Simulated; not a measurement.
Starting cell, TaC (rock salt):

```
TaC
1.0
    0.00000     4.46231     4.46231
    2.23115     0.00000     2.23115
    2.23115     2.23115     0.00000
C Ta
2 2
Direct
  0.00000   0.00000   0.00000
  0.50000   0.00000   0.00000
  0.25000   0.50000   0.50000
  0.75000   0.50000   0.50000
```

In this cell atom 1 (C, nearest neighbour Ta at 2.231 Å; its periodic images, 3.2 Å or more away, move with it) is moved by s along Cartesian [110], unit vector (0.707, 0.707, 0.000); all other atoms and the cell stay fixed.

Level of theory: r2SCAN (plane waves to 500 eV, PAW, scalar-relativistic). k mesh 7×14×14 (Γ-centred), Fermi-Dirac smearing 0.05 eV. Energies are smeared free energies. With partly filled bands, energies and forces of such displacements shift with the k mesh and the smearing. Spin-orbit coupling is left out, though Ta is heavy. TaC is run without spin polarisation. TaC was relaxed with its symmetry unable to fall. ΔE is measured from the undisplaced structure. The last digit holds for this mesh only.

| s (Å) | ΔE (meV/cell) |
|---|---|
| -0.220 | 347.9 |
| -0.176 | 222.9 |
| -0.132 | 125.6 |
| -0.088 | 56.0 |
| -0.044 | 14.0 |
| 0.000 | 0.0 |
| 0.044 | 14.0 |
| 0.088 | 56.0 |
| 0.132 | 125.6 |
| 0.176 | 222.9 |
| 0.220 | 347.9 |

### Question
What force constant k = d²E/ds² at s = 0 does the table give?

### Answer
15 eV/Å². It is the second difference of the nearest points, corrected with the next pair.

### Question
With k = 14.51 eV/Å² from the forces, is the well harmonic out to s = 0.220 Å?

### Answer
½ks² = 351 meV/cell against the computed 348 meV/cell, so the well is close to harmonic there.

(For displaced atoms, the force is minus the slope of the energy, and its curvature is a force constant, which sets phonon frequencies.)
